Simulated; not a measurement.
AgI (rock salt, space group No. 225), PBEsol (plane waves, PAW): ε∞ = 8.28, cell volume 53.61 Å³. Infrared-active transverse modes:

```json
[
 {"ω_TO (cm⁻¹)": "67.0", "oscillator strength S_xx (e²/amu)": "0.04688"}
]
```

Problem. Compute the static dielectric constant.

Solution. Each mode adds (4.921e7/V) S/ω²: 9.60. So ε0 = 17.9.

Problem. What LO frequency does the Lyddane–Sachs–Teller relation give?

Solution. ω_LO = ω_TO √(ε0/ε∞) = 98 cm⁻¹.

Space group Fm-3m (rock salt). This is a known high-pressure phase of the composition, computed here at zero pressure and temperature. Symmetry was held in the PBEsol relaxation; phonons show weakly imaginary modes. No spin polarisation was allowed. Scalar-relativistic: spin–orbit coupling is off unless named, which matters more the heavier the elements.

Potentials: the earlier of the program's two PAW sets. The files were generated under PBE; for other functionals the program regenerates the frozen cores, and for LDA and PBEsol the local potential too.
